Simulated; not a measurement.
SrAg2Sn2: settings compared

input.yaml:

```yaml
crystal:
  lattice:
    - [-0.090782, 4.63036, -0.055997]
    - [4.761903, -0.090782, 0.041625]
    - [2.283284, 2.340115, -5.866708]
  atoms:
    - { symbol: Sr, position: [0.008308, 0.987222, 0.022416] }
    - { symbol: Sn, position: [0.369397, 0.374836, 0.244141] }
    - { symbol: Sn, position: [0.625618, 0.63252, 0.742755] }
    - { symbol: Ag, position: [0.725141, 0.239884, 0.506225] }
    - { symbol: Ag, position: [0.251628, 0.750457, 0.49965] }
kpoints:
  mp_grid: { grid: [4, 4, 3], shift: [0.0, 0.0, 0.0] }
magnetization:
  spin_polarized: false
scf:
  occupations: { method: tetrahedron }
hamiltonian:
  pseudopotentials: { kind: paw }
  xc: pbe
basis:
  ecutwfc: 420
output:
  forces: true
  stress: true
  eigenvalues: true
```

The command:

```bash
dft run input.yaml --threads 1 --pin off --max-ram 2560MiB --backend cpu --events-out ev --progress --plain --runs-dir out
```

Origin of the cell: a strained cell with displaced atoms, so it need not be a known compound.

Output of this run (shortened):

```
Warning: output.forces, output.stress, relax.cell or npt_langevin: where a Kohn–Sham band that disperses or a degenerate level is filled in part under the method tetrahedron, the forces or th […]
band count auto-derived: 47 (N_el = 76.0; filled up to band 38; 46 by the electrons, moments and atoms)
Pseudopotentials: kind: paw
Pseudopotential: Sr, paw, valence charge 10, recommended cutoff 420 eV (normal), Sr.paw
Pseudopotential: Sn, paw, valence charge 14, recommended cutoff 420 eV (normal), Sn.paw
Pseudopotential: Ag, paw, valence charge 19, recommended cutoff 420 eV (normal), Ag.paw
Functional definition: PBE
  exchange = pbe_x(kappa = kappa, mu = beta*pi^2/3)
  correlation = pbe_c(beta = beta)
Crystal: 5 atoms, lattice volume = 129.122 Å³
Basis set: ecut = 420 eV, 2505 PW (Γ), exchange–correlation on 64×64×90 points (8 copies of the dense FFT grid, shifted against one another)
Bands: 47, of which v1, the nominal top of the filled ones, is band 38 counted from 1 (37 counted from 0)
[… 9 lines left out …]
Initial density: superposition of atomic densities (neutral atoms: chi_scale 0, normalization atom), corrected by the library's trained network
Functional: x = pbe(κ = 0.804, μ = 0.219515), c = pbe(β = 0.066725)
SCF iter   1: F=—  HF=-30775.375915 eV  Δρ=1.13e-3  dr2=2.03e-3
SCF iter   2: F=—  HF=-30775.378618 eV  Δρ=6.60e-4  dr2=5.79e-4  defer=50
SCF iter   3: F=—  HF=-30775.378724 eV  Δρ=3.55e-4  dr2=2.09e-4  defer=50
SCF iter   4: F=—  HF=-30775.378788 eV  Δρ=1.66e-4  dr2=4.78e-5  defer=50
SCF iter   5: F=—  HF=-30775.378790 eV  Δρ=3.62e-5  dr2=4.20e-6  defer=50
SCF iter   6: F=—  HF=-30775.378793 eV  Δρ=1.35e-5  dr2=4.41e-7  defer=50
SCF iter   7: F=-30775.378793 eV  HF=-30775.378794 eV  Δρ=6.22e-6  dr2=6.98e-8
SCF 1 converged in 7 iterations: F = -30775.378793 eV  dr2 = 6.98e-8
SCF converged after 7 iterations
Stability not checked: this state was not tested for a lower state beside it, because cold or Methfessel-Paxton smearing, or corrected tetrahedra, fill the levels in a way that the test cannot read (fill_not_monotonic; […]
Free energy (F): -30775.378793 eV
Harris-Foulkes:  -30775.378794 eV  (|F-HF|=3.43e-8)
Internal energy: -30775.377214 eV  (E = F + TS)
E sigma→0 (E₀):  -30775.378793 eV
Entropy (-TS):   -0.001579 eV (-0.316 meV/atom)
Fermi energy:    11.157640 eV
--- Per-component energies (eV) ---
  E_band       = -930.096195
  E_kinetic    = 1673.997282
  E_local      = -9294.253060  (includes V_loc(G=0)·N_el)
  E_nonlocal   = 295.673950
  E_hartree    = 4398.253891
  E_xc         = -1308.205015
  E_vxc        = -824.451357  (∫ρ·V_xc dr)
  E_paw        = -18773.272925  (= ΣΔE_a)
  E_vpaw       = -1577.567941  (= ΣTr[D̂ρ^β])
  E_aug_tail   = 0.000618  (compensation charges beyond the density's cutoff)
  E_ewald      = -7767.571955
  E_smearing   = -0.001579  (= −TS)
  Σ components = -30775.378793   (vs F -30775.378793, Δ=0.00e0)
--- Forces (eV/Å), atoms counted from 1 ---
  atom   1  Sr    -0.052028    -0.275618     0.216760
  atom   2  Sn     0.063216     0.045065     0.346764
  atom   3  Sn    -0.166124     0.060465    -0.817917
  atom   4  Ag     0.139944     0.104877     0.038030
  atom   5  Ag     0.015009     0.065195     0.216339
  max |Σ_I F_I| component: 2.50e-5 eV/Å
--- Stress (GPa, compression-positive) ---
        1.006615       0.723933      -0.626833
        0.723933       3.424646      -0.305031
       -0.626833      -0.305031       0.953061
  P = ⅓ Tr σ = 1.7948 GPa (17.948 kbar)
```

The same input was run again with these changes:

1. `kpoints.mp_grid.shift` [0.0, 0.0, 0.0] → [0.5, 0.5, 0.5]
2. `hamiltonian.dispersion` default → d3bj; `kpoints.mp_grid.shift` [0.0, 0.0, 0.0] → [0.5, 0.5, 0.5]
3. `hamiltonian.hubbard` default → { sites: [{ species: Ag, l: d, u_eff: 8.0 }], double_counting: fll }; `basis.ecutwfc` 420 → "36.7 Ry"
4. `basis.ecutrho_ratio` default → 6

| run | end | SCF iterations | P (GPa) | max force component (eV/Å) | moment (μB) | ΔE(σ→0) (meV/atom) |
| --- | --- | --- | --- | --- | --- | --- |
| base | converged | 7 | 1.79 | 0.818 | – | 0 |
| 1 | converged | 7 | 1.71 | 0.942 | – | -12.48 |
| 2 | converged | 7 | -0.80 | 0.947 | – | – |
| 3 | converged | 10 | 3.36 | 1.253 | – | – |
| 4 | converged | 7 | 1.79 | 0.818 | – | 0.00 |

Energies are compared only where functional, datasets, charge and starting cell are the same.

Caveats of the base run: forces and stress under tetrahedra may miss the slope of the energy; the k mesh is coarse if the cell is a metal.

The base run ran for 25 s of wall time on 1 CPU thread(s) of a shared host, from the program's own first density.
